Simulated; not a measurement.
ZrO2:
```xyz
12
Lattice="5.5767 0.0000 0.0000 0.0000 3.3496 0.0000 0.0000 0.0000 6.4982" Properties=species:S:1:pos:R:3 pbc="T T T"
Zr     4.1946     0.8374     0.7053
Zr     1.3821     2.5122     5.7929
Zr     4.1705     2.5122     3.9544
Zr     1.4063     0.8374     2.5438
O      5.4469     2.5122     2.2089
O      0.1298     0.8374     4.2893
O      2.9182     0.8374     5.4580
O      2.6585     2.5122     1.0402
O      4.7992     2.5122     6.0055
O      0.7776     0.8374     0.4927
O      3.5659     0.8374     2.7564
O      2.0108     2.5122     3.7418
```

Relaxed with r²SCAN. Special points in fractions of this cell's reciprocal vectors: Γ (0.000, 0.000, 0.000); X (0.500, 0.000, 0.000); S (0.500, 0.500, 0.000); Y (0.000, 0.500, 0.000); Z (0.000, 0.000, 0.500); U (0.500, 0.000, 0.500); R (0.500, 0.500, 0.500); T (0.000, 0.500, 0.500).

Q: List the band energies nearest the valence-band maximum at these points for DFT-r²SCAN with spin–orbit coupling with PAW potentials.

A: In eV from the valence-band maximum; about four levels below and three above (degenerate sets whole), none deeper than 8.9 eV; points with the same levels are listed once.

```tsv
k	below	above
Γ	-0.06 -0.06 0.00 0.00	3.43 3.43 4.40 4.40
X	-0.40 -0.40 -0.40 -0.40	4.22 4.22 4.22 4.22
S	-0.80 -0.80 -0.80 -0.80 -0.80 -0.80 -0.80 -0.80	5.45 5.45 5.45 5.45
Y	-0.78 -0.78 -0.78 -0.78	5.02 5.02 5.02 5.02
Z	-0.41 -0.41 -0.41 -0.41	4.23 4.23 4.23 4.23
U	-0.48 -0.48 -0.48 -0.48	4.92 4.92 4.92 4.92
R	-0.82 -0.82 -0.82 -0.82 -0.82 -0.82 -0.82 -0.82	5.64 5.64 5.64 5.64
T	-0.92 -0.92 -0.92 -0.92	4.96 4.96 4.96 4.96
```

Space group Pnma. The first step of the workflow began from a Materials Project structure, measured or hypothetical; the Crystallography Open Database copy checked does not list it. It is not the phase usual at ambient conditions (space group No. 14). The r²SCAN relaxation kept the symmetry of its start; whether a distortion lowers the energy is not shown. No spin polarisation was allowed.

Potentials: the later of the program's two PAW sets.
